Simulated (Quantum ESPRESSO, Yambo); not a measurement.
## Cs2NaAlH6: DFT and GW levels

```cif
data_H6AlCs2Na
_chemical_formula_sum 'H6 Na1 Al1 Cs2'
_space_group_name_H-M_alt 'P 1'
_space_group_IT_number 1
_cell_length_a 6.09945
_cell_length_b 6.09945
_cell_length_c 6.09945
_cell_angle_alpha 60.000
_cell_angle_beta 60.000
_cell_angle_gamma 60.000
loop_
_space_group_symop_operation_xyz
  'x, y, z'
loop_
_atom_site_label
_atom_site_type_symbol
_atom_site_fract_x
_atom_site_fract_y
_atom_site_fract_z
_atom_site_occupancy
H1 H 0.20876 0.79124 0.79124 1
H2 H 0.79124 0.20876 0.20876 1
H3 H 0.79124 0.20876 0.79124 1
H4 H 0.20876 0.79124 0.20876 1
H5 H 0.79124 0.79124 0.20876 1
H6 H 0.20876 0.20876 0.79124 1
Na1 Na 0.50000 0.50000 0.50000 1
Al1 Al 0.00000 0.00000 0.00000 1
Cs1 Cs 0.25000 0.25000 0.25000 1
Cs2 Cs 0.75000 0.75000 0.75000 1
```

The geometry is that of Materials Project entry mp-989642, symmetrised and not relaxed again.

Starting point: LDA (pw.x of Quantum ESPRESSO, ONCV potentials, no spin-orbit coupling). G0W0 in Yambo: 2×2×2 Γ-centred k mesh, bands 2 to 285 and a 8 Ry block in the screening, 285 bands in G with the Bruneval-Gonze terminator, plasmon pole fitted at 27.2 eV.

- LDA gap along the band path: 1.76 eV
- LDA gap between the mesh's edge points (X → Γ): 1.76 eV
- G0W0 gap between the same points: 3.75 eV
- LDA smallest direct gap on the mesh (at Γ): 2.22 eV
- G0W0 direct gap at that point: 4.14 eV

```json
[
 {"k point": "Γ", "band": "VB", "E LDA (eV)": "-0.46", "E QP (eV)": "-1.72", "shift (eV)": "-1.26", "Z": "0.79"},
 {"k point": "Γ", "band": "CB", "E LDA (eV)": "1.76", "E QP (eV)": "2.42", "shift (eV)": "0.67", "Z": "0.83"},
 {"k point": "X", "band": "VB", "E LDA (eV)": "0.00", "E QP (eV)": "-1.32", "shift (eV)": "-1.32", "Z": "0.79"},
 {"k point": "X", "band": "CB", "E LDA (eV)": "3.45", "E QP (eV)": "4.16", "shift (eV)": "0.71", "Z": "0.83"}
]
```

Energies count from the LDA valence-band maximum.

Nearest settings tried, and what they do to the gap: 218 bands in W, 218 bands in G: -12 meV; 6 Ry block (307 vectors against 459): -52 meV; 4×4×4 mesh: +10 meV. So the settings aren't converged at that level. The k mesh is coarse.

The structure is a Materials Project entry; no match was found in the copy of COD used, and its stability was not checked.
